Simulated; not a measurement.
Consider the following.

CaIn₂:
```cif
data_Ca2In4
_chemical_formula_sum 'Ca2 In4'
_space_group_name_H-M_alt 'P63/mmc'
_space_group_IT_number 194
_space_group_name_Hall '-P 6c 2c'
_cell_length_a 4.96334
_cell_length_b 4.96334
_cell_length_c 7.80578
_cell_angle_alpha 90.000
_cell_angle_beta 90.000
_cell_angle_gamma 120.000
loop_
_atom_site_label
_atom_site_type_symbol
_atom_site_symmetry_multiplicity
_atom_site_Wyckoff_symbol
_atom_site_fract_x
_atom_site_fract_y
_atom_site_fract_z
_atom_site_occupancy
Ca1 Ca 2 b 0.00000 0.00000 0.25000 1
In1 In 4 f 0.66667 0.33333 0.04803 1
```

This is the PBE-relaxed structure.

Question: All from PBE in a plane-wave PAW code, unless another level is named. Give the density of states at the Fermi level.

Answer: 0.17 states/eV per atom (mean over ±0.08 eV).

Question: Give the formation energy from the elements (no fitted shifts).

Answer: -0.45 eV/atom.

Space group P6_3/mmc. The workflow started from a Materials Project entry (that database holds measured and hypothetical structures alike); the Crystallography Open Database copy checked does not list it. Whether it is the stable phase at ambient conditions was not checked. The cell was relaxed with PBE under the symmetry of its start; whether a distortion lowers the energy is not shown. The references are the lowest solids computed at this level, not always the standard phases. Scalar-relativistic: spin–orbit coupling is off unless named, which matters more the heavier the elements.

Potentials: the later of the program's two PAW sets.
